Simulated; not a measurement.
The relaxation started from an entry of Materials Project.

The end point of a relaxation of MoPt. Level of theory: PBEsol (plane waves to 420 eV, PAW, scalar-relativistic).

```cif
data_Mo2Pt2
_chemical_formula_sum 'Mo2 Pt2'
_space_group_name_H-M_alt 'P 1'
_space_group_IT_number 1
_cell_length_a 4.45501
_cell_length_b 2.71876
_cell_length_c 4.91323
_cell_angle_alpha 90.000
_cell_angle_beta 90.000
_cell_angle_gamma 90.000
loop_
_space_group_symop_operation_xyz
  'x, y, z'
loop_
_atom_site_label
_atom_site_type_symbol
_atom_site_fract_x
_atom_site_fract_y
_atom_site_fract_z
_atom_site_occupancy
Mo1 Mo 0.25000 0.00000 0.16390 1
Mo2 Mo 0.75000 0.00000 0.83610 1
Pt1 Pt 0.25000 0.50000 0.66450 1
Pt2 Pt 0.75000 0.50000 0.33550 1
```

**Question.** Find the space group and the Wyckoff positions (tolerance 0.01 Å).

**Answer.** Space group Pmma (No. 51); a = 4.455 Å, b = 2.719 Å, c = 4.913 Å, α = β = γ = 90.00°

```json
[
 {"atom": "Mo", "site": "2e", "symmetry": "mm2", "x": "0.2500", "y": "0.0000", "z": "0.1639"},
 {"atom": "Pt", "site": "2f", "symmetry": "mm2", "x": "0.2500", "y": "0.5000", "z": "0.6645"}
]
```

This is the AFLOW prototype AB_oP4_51_e_f (B19, as in CdAu).

**Question.** Give the shortest distances between elements (the closest pairs, up to four, under 3.6 Å).

**Answer.** Mo–Mo 2.72 Å; Pt–Pt 2.72 Å; Mo–Pt 2.74 Å.

| Property | Result |
|---|---|
| Volume per atom | 14.88 Å³ |
| Band gap | zero (metallic) |
| Density of states at the Fermi level | about 0.87 states/eV/atom (0.05 eV Fermi–Dirac broadening, 11×17×10 k-mesh) |

No spin polarisation in the result.

The run could not lose the symmetry of its start; a randomly shaken copy of 4 atoms returns to this structure.
